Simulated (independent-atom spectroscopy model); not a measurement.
**Ion backscattering of ZrCuGe₂**

Material: ZrCuGe₂, density 7.562 g/cm³ (from a DFT-relaxed cell). Simulated ion backscattering from a thin film (Rutherford cross sections with L'Ecuyer screening, mean atomic weights, no energy loss or resonances); ideal resolution, and atoms about as light as the ion give no peak.

Conditions: 2 MeV ⁴He ions, scattering angle 160°.

| energy (keV) | assignment | relative intensity | kinematic factor | cross section (b/sr) |
| --- | --- | --- | --- | --- |
| 1566 | Cu | 41.0 | 0.7830 | 1.14 |
| 1615 | Ge | 100.0 | 0.8073 | 1.40 |
| 1687 | Zr | 78.2 | 0.8434 | 2.18 |
